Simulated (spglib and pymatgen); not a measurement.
```
RhCl3
1.0
    3.00027    -5.19655     0.00000
    3.00027     5.19655     0.00000
   -1.95987     0.00000     5.88313
Rh Cl
2 6
Direct
  0.16664   0.83336   0.00000
  0.83336   0.16664   0.00000
  0.92422   0.57280   0.22317
  0.07578   0.42720   0.77683
  0.42720   0.07578   0.77683
  0.57280   0.92422   0.22317
  0.77831   0.77831   0.77618
  0.22169   0.22169   0.22382
```

Task: Give the reciprocal lattice vectors (with 2π) and the volume of the Brillouin zone.

Result: rows in 1/Å:
```
 1.0471  -0.6046   0.3488
 1.0471   0.6046   0.3488
 0.0000   0.0000   1.0680
```

Zone volume 1.352 Å⁻³.

Task: How many irreducible k-points remain of a Γ-centred 8×8×6 mesh, with time reversal?

Result: 114 of 384.

The structure is the DFT-relaxed one (GGA, GGA+U or r2SCAN) of Materials Project entry mp-27770. Analysis: spglib and pymatgen, 0.01 Å.
